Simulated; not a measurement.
# Sensitivity of the gradients in MoS2 to the input

This input was run with an electronic-structure code:

```yaml
crystal:
  lattice:
    - [3.185432313, 0.0, 0.0]
    - [-1.5927161565, 2.7586653051, 0.0]
    - [0.0, 0.0, 13.178390907]
  atoms:
    - { symbol: Mo, position: [0.0, 0.0, 0.25], spin: 2.0, spin_axis: [0, 0, 1] }
    - { symbol: Mo, position: [0.0, 0.0, 0.75], spin: 2.0, spin_axis: [0, 0, -1] }
    - { symbol: S, position: [0.3333333333, 0.6666666667, 0.36774304] }
    - { symbol: S, position: [0.6666666667, 0.3333333333, 0.63225696] }
    - { symbol: S, position: [0.6666666667, 0.3333333333, 0.86774304] }
    - { symbol: S, position: [0.3333333333, 0.6666666667, 0.13225696] }
magnetization:
  noncollinear: true
  spin_orbit: true
kpoints:
  mp_grid: { grid: [11, 11, 3] }
scf:
  occupations: { method: fermi_dirac, width: 0.02 }
hamiltonian:
  xc: pbe
  pseudopotentials: { kind: paw_fr }
output:
  forces: true
  stress: true
  populations: true
  efg:
    quadrupole_moments_barn: { Mo: -0.022, S: -0.0694 }
    contact_densities: true
  write_density: true
  write_potential: true
  elf: true
  volumetric_format: npy
basis:
  xc_grid: 2
```

```sh
dft run input.yaml --threads 4 --pin off --max-ram 10240MiB --backend cpu --events-out ev --progress --plain --runs-dir out
```

It converged. Of its output the block on the nuclei alone is shown, without the SCF iterations, energies, forces and stress (one atom of each set):

```
--- PAW observables at the nuclei: V_zz in 10²¹ V/m², potentials from the cell's mean, atoms counted from 1 ---
  atom   1  Mo V_zz =    -7.898053   η = 0.0000   by run symmetry: allowed   C_q = +4.2014 MHz
            electrostatic potential = -6352.236332 V   contact ρ = 596229.522455 e/Å³
  atom   3  S  V_zz =    -5.721973   η = 0.0000   by run symmetry: allowed   C_q = +9.6020 MHz
            electrostatic potential = -1635.392690 V   contact ρ = 19772.785889 e/Å³
```

**Question.** Can these gradients be trusted, and how do they compare with a run on standard settings?

**Answer.** They agree with the standard run. Against the standard input the change is `hamiltonian.pseudopotentials`: {kind: paw} → {kind: paw_fr}; `magnetization`: {spin_polarized: true} → {noncollinear: true, spin_orbit: true}; `basis.xc_grid`: not typed → 2. A site carries the number of its first atom; V_zz in 10²¹ V/m².

```
site  V_zz standard  η standard  V_zz here  η here
  Mo          -7.87        0.00      -7.90    0.00
   S          -5.74        0.00      -5.72    0.00
```

The largest change of V_zz is on Mo, from -7.87 to -7.90. SCF iterations: 11 and 15. New warnings: stress scf threshold loose.

On the reference run: Without spin–orbit coupling (the program notes it for Mo) the gradients can shift by some per cent, and by up to a factor of two, as the program warns. The start moments die out, and the run ends without spin.

Of two timed runs behind this (inputs of 6 atoms), the shorter took 9.2 s of wall time and the longer 66 s, on 4 threads of Intel Xeon Platinum 8259CL (Skylake/Cascade Lake). The hosts were shared, so the times are rough. The program was a development build.
